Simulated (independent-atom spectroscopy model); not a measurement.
SnF₃: electron backscattering and penetration

Material: SnF₃, density 4.051 g/cm³ (from a cell in the Crystallography Open Database). Monte Carlo simulation with 6000 electron tracks, free-atom Dirac elastic cross sections and the Joy-Luo stopping power; no straggling, secondaries or channelling.

Input settings:

```yaml
task: "sem"
elements: ["Sn", "F"]
counts: [1, 3]
density: 4.051   # g/cm^3
beam_energy: [5, 15, 50]   # keV
tilt: 30   # deg
```

Beam tilt 30° from the normal.

| beam (keV) | backscatter coefficient | mean exit energy / beam energy | depth holding 99 % of tracks (nm) | median deposition depth (nm) | radius holding 90 % of exits (nm) |
| --- | --- | --- | --- | --- | --- |
| 5 | 0.34 | 0.70 | 240 | 72 | 140 |
| 15 | 0.36 | 0.72 | 1400 | 410 | 810 |
| 50 | 0.37 | 0.72 | 10000 | 3100 | 6000 |

Run: 1.5 s of CPU time on 1 thread of Intel(R) Xeon(R) Processor @ 2.60GHz (shared host), peak memory 0.87 GiB.
